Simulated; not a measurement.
**From the elastic tensor of NbCd$_{3}$ at 25 GPa (stress–strain coefficients) to moduli and sound speeds**

These are results of an electronic-structure code, DFT PBE, scalar-relativistic, plane waves, PAW, not measurements. Settings: 420 eV plane-wave cutoff, Γ-centred 10×10×10 mesh, Fermi-Dirac smearing of 0.15 eV. No spin polarisation.

Symmetry: Pm-3m, No. 221, cubic system. The conventional cell has a = 4.068 Å, b = 4.068 Å, c = 4.068 Å, α = 90.00°, β = 90.00°, γ = 90.00°. Nb (site symmetry m-3m) has 12 Cd at 2.88 Å as nearest neighbours. Cd (site symmetry 4/mmm) is surrounded by 4 Nb at 2.88 Å and 8 Cd at 2.88 Å.

In a metal, frequencies and elastic constants depend on the k mesh and the smearing, soft modes and shear constants most. Other phases may be more stable at this pressure.

Relaxed-ion constants (GPa, on the Cartesian axes of the calculation):
C11 = 275.8, C12 = 171.7, C13 = 171.7, C22 = 275.8, C23 = 171.7, C33 = 275.8, C44 = 115.2, C55 = 115.2, C66 = 115.2 GPa; the others vanish.

Density 10.613 g/cm³; 4 atoms in 67.30 Å³.

The values that follow are for a polycrystal of randomly turned grains, by Hill's mean where one number stands.

With S = C⁻¹: B_V = (C11+C22+C33+2(C12+C13+C23))/9, G_V = (C11+C22+C33−C12−C13−C23+3(C44+C55+C66))/15, 1/B_R = S11+S22+S33+2(S12+S13+S23), 15/G_R = 4(S11+S22+S33−S12−S13−S23)+3(S44+S55+S66); Hill is their mean. Then v_l = √((B+4G/3)/ρ), v_t = √(G/ρ), v_m = [(2/v_t³+1/v_l³)/3]^(−1/3) and Θ = (ħ/k_B)·v_m·(6π²n/V)^(1/3) for n atoms in the volume V; E = 9BG/(3B+G), ν = (3B−2G)/(2(3B+G)) and A^U = 5G_V/G_R + B_V/B_R − 6.

| Item | Value |
| --- | --- |
| Bulk modulus, Voigt / Reuss / Hill | 206.4 / 206.4 / 206.4 GPa |
| Shear modulus, Voigt / Reuss / Hill | 90.0 / 77.6 / 83.8 GPa |
| Young's modulus | 221 GPa |
| Poisson ratio | 0.321 |
| Pugh ratio B/G | 2.46 |
| Universal anisotropy index | 0.80 |
| Longitudinal and transverse sound speeds | 5475 and 2809 m/s |
| Debye temperature from the mean sound speed | 366 K |

Cost: 1 run of about 2.1 core-minutes, on Arm Neoverse V1 (shared hosts).